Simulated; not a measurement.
# RaMg3 (TiAl3-type structure)

Level of theory: DFT, PBE, scalar-relativistic, no spin polarisation; plane waves to 600 eV with PAW datasets, 8×8×8 k-mesh, Gaussian smearing of 0.05 eV. The datasets are the program's generated set soft_2.

```
Ra Mg
1.0
    -2.84159    2.84159    4.03539
     2.84159   -2.84159    4.03539
     2.84159    2.84159   -4.03539
Ra Mg
1 3
Direct
  0.00000 0.00000 0.00000
  0.50000 0.50000 0.00000
  0.75000 0.25000 0.50000
  0.25000 0.75000 0.50000
```

This is a trial structure made by placing the elements on a prototype's sites, so it needn't be the stable form.

The cell above was scaled in volume, and shape and atoms were relaxed at each volume within its symmetry. Energies are counted from the cell above.

| V (Å³/atom) | ΔE (meV/atom) | P from the stress (GPa) |
| --- | --- | --- |
| 30.792 | 6.71 | 1.34 |
| 31.281 | 3.35 | 0.93 |
| 31.933 | 0.74 | 0.44 |
| 32.584 | 0.00 | 0.00 |
| 33.236 | 0.90 | -0.39 |
| 33.888 | 3.26 | -0.75 |
| 34.865 | 9.32 | -1.22 |
| 35.843 | 18.08 | -1.64 |

Do the energies and the pressures agree? Compare −ΔE/ΔV between neighbouring points (1 meV/Å³ = 0.1602 GPa) with the mean of their pressures.

| interval (Å³/atom) | −ΔE/ΔV (GPa) | mean P (GPa) |
| --- | --- | --- |
| 30.79 to 31.28 | 1.1 | 1.1 |
| 31.28 to 31.93 | 0.6 | 0.7 |
| 31.93 to 32.58 | 0.2 | 0.2 |
| 32.58 to 33.24 | -0.2 | -0.2 |
| 33.24 to 33.89 | -0.6 | -0.6 |
| 33.89 to 34.87 | -1.0 | -1.0 |
| 34.87 to 35.84 | -1.4 | -1.4 |
They differ by 0.04 GPa at most.

What do the two routes give for V0, B0 and B0′?

A third-order Birch–Murnaghan fit of the energies: V0 = 32.55 Å³/atom, B0 = 21 GPa, B0′ = 4.1. A polynomial of P in ln V, with B = −dP/d ln V at P = 0: V0 = 32.58 Å³/atom, B0 = 21 GPa, B0′ = 4.5.

B0·V0 = 20.6 GPa × 32.55 Å³ = 4.18 eV/atom sets the scale: near the minimum ΔE ≈ ½ B0 V0 x², with x = V/V0 − 1, and a pressure of 0.21 GPa squeezes the volume by about 1 %. At the ends of the curve: x = −5.4 % predicts 6.1 meV/atom and the run gives 6.7; x = +10.1 % predicts 21.3 meV/atom and the run gives 18.1. Compression costs more and expansion less than the parabola says, since the crystal stiffens as it shrinks; B0′ measures that.

For elements this heavy, spin–orbit coupling would shift levels and gaps; it isn't included here. The run is a metal.

Wall times with 4 atoms in the input, where recorded: PBE fixed-volume relaxation (7 runs), 60 to 75 s each; PBE single point, 2.5 min. They ran on 2 threads (processor not recorded). This isn't a like-for-like benchmark. The program was a development build.
